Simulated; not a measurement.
NiS2 (space group Pa-3)

```xyz
12
Lattice="5.5188 0.0000 0.0000 0.0000 5.5188 0.0000 0.0000 0.0000 5.5188" Properties=species:S:1:pos:R:3 pbc="T T T"
Ni     2.7594     2.7594     0.0000
Ni     2.7594     0.0000     2.7594
Ni     0.0000     0.0000     0.0000
Ni     0.0000     2.7594     2.7594
S      3.3642     3.3642     3.3642
S      2.1545     2.1545     2.1545
S      2.1545     0.6048     4.9139
S      3.3642     4.9139     0.6048
S      4.9139     0.6048     3.3642
S      0.6048     4.9139     2.1545
S      0.6048     3.3642     4.9139
S      4.9139     2.1545     0.6048
```

The slice is a {100} plane (indices of the conventional cell) through the point (0.110, 0.610, 0.890) (fractional), spanned by u = [100] and v = [010] in vectors of this cell: u (5.52 Å) and v (5.52 Å, at 90° to u). It covers one period; positions are fractions (u, v).

These are PBEsol (plane waves to 420 eV, PAW, scalar-relativistic) values and carry that method's errors. k mesh 7×7×7. These are valence fields of a PAW run, semicore shells included where kept as valence: close to a nucleus they are smooth pseudo fields. NiS2 is run without spin polarisation. NiS2 was relaxed with its symmetry unable to fall. The relaxation of NiS2 began in Pbca and ended in this group.

Task: Sketch the electron localisation function (ELF) on this plane as a map.

Result: 
```
|xxx999741112211111110000135776xx|
|xx79997311122211111110001357775x|
|56899862112222211111111123567876|
|78898742112222221111111223467777|
|77887531112222221111122233456677|
|66654321111222211111223333344555|
|33322111111111111111223333333333|
|11100112221111111111223333322211|
|00000134544322111111122333322110|
|00001357888764321100011222221100|
|00024678999987642100001112211100|
|00246889999999752100000111111100|
|11368888889999863100000111111111|
|12478986xxx788863100000111111111|
|1258998xxxxx78863100001111111111|
|1258998xxxxx57763100001111111111|
|1148999xxxxx67753100001111111221|
|11379997xxx577753100011111112221|
|11268998656787653211111111122222|
|11247898877777643221111111222222|
|11135788777766543322211111222222|
|11123456665554433333221111122221|
|11111223333333333333221111111111|
|22211001111122233333221111111111|
|45431000000112233332211111112234|
|88753100000011222221100011234678|
|99876420000011122111000012467899|
|99988642000011111110000012579999|
|88888863111111111110000013689999|
|xx68987421111111111000001368887x|
|xxx899852111111111110000136887xx|
|xxx899842111111111110000136775xx|
```
Scale: ten equal steps from 0.04 (start of '0') to 0.90 (end of '9'), in the order '0123456789'. Values: electron localisation function (ELF). The map has 32 points along u (one character each, u = 0 at the left) and 32 along v (v = 0 in the bottom row). Points within 0.4 Å of a nucleus are blanked (x), as the pseudised field means little there.
